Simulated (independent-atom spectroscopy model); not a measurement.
Data sheet for AlCrW₂O₈ from an independent-atom model

Density 7.356 g/cm³ (from a DFT-relaxed cell); formula mass 575 g/mol; mass fractions Al 4.7 %, Cr 9.0 %, W 64.0 %, O 22.3 %.

**X-ray fluorescence.** Calculated with the Sherman equation for a thick sample under monochromatic light: primary fluorescence only, ideal detector. Only a fixed set of main lines is modelled (Kα, Kβ; from Sc Lℓ, Lη, Lα, Lβ1-4,6,15, Lγ1-3; from Gd Mα and Mβ, which are rough), and Siegbahn partners within 80 eV are merged at their weighted mean. Lines under 1 keV or 0.3 % are left out.

Conditions: 20.216 keV photons, incidence 90°, take-off 30° from the surface.

```tsv
energy (keV)	assignment	relative intensity	depth (μm)
1.773	W Mα1,2	1.9	0.53
1.834	W Mβ	0.50	0.41
5.412	Cr Kα1,2	4.7	2.0
5.947	Cr Kβ1,3	0.76	2.5
7.387	W Lℓ	3.5	3.6
8.391	W Lα1,2	100.0	4.8
8.724	W Lη	2.0	5.2
9.525	W Lβ4	12.4	6.3
9.612	W Lβ6	1.5	6.4
9.672	W Lβ1	91.6	6.4
9.819	W Lβ3	16.5	6.6
9.960	W Lβ2,15	25.3	6.8
11.285	W Lγ1	12.2	4.6
11.646	W Lγ2,3	4.4	3.9
```

The depth is the 1/e sampling depth of each line in this geometry.

**Photoelectron survey.** Simulated survey. Each area is atoms × Dirac-Hartree-Slater cross section × dipole angular factor (unpolarised light) × TPP-2M mean free path, with flat transmission and tabulated elemental binding energies, so there are no chemical shifts. The TPP-2M gap parameter is set to 0, which shortens the paths if the solid is an insulator. Listed are full shells bound by more than 14 eV, with kinetic energy above 150 eV and area above 1 % of the strongest (a doublet is listed only if both partners pass the cuts on binding and kinetic energy, and then whole if its stronger partner passes 1 %); Auger lines and the 2s levels of N, O and F are left out, and shallow levels are bands in real solids.

Conditions: photon energy 1486.7 eV, 90° between source and analyser.

```
binding energy (eV)  assignment  relative intensity
               31.4     W 4f7/2                53.8
               33.6     W 4f5/2                42.4
               36.8     W 5p3/2                 8.9
               42.2       Cr 3p                 6.2
               45.3     W 5p1/2                 4.0
               72.6       Al 2p                 2.5
               74.1       Cr 3s                 3.4
               75.6        W 5s                 4.3
              117.8       Al 2s                 4.3
              243.5     W 4d5/2                88.7
              255.9     W 4d3/2                60.2
              423.6     W 4p3/2                44.5
              490.4     W 4p1/2                17.2
              532.0        O 1s               100.0
              574.1    Cr 2p3/2                28.6
              583.8    Cr 2p1/2                14.7
              594.1        W 4s                14.8
              696.0       Cr 2s                14.9
```
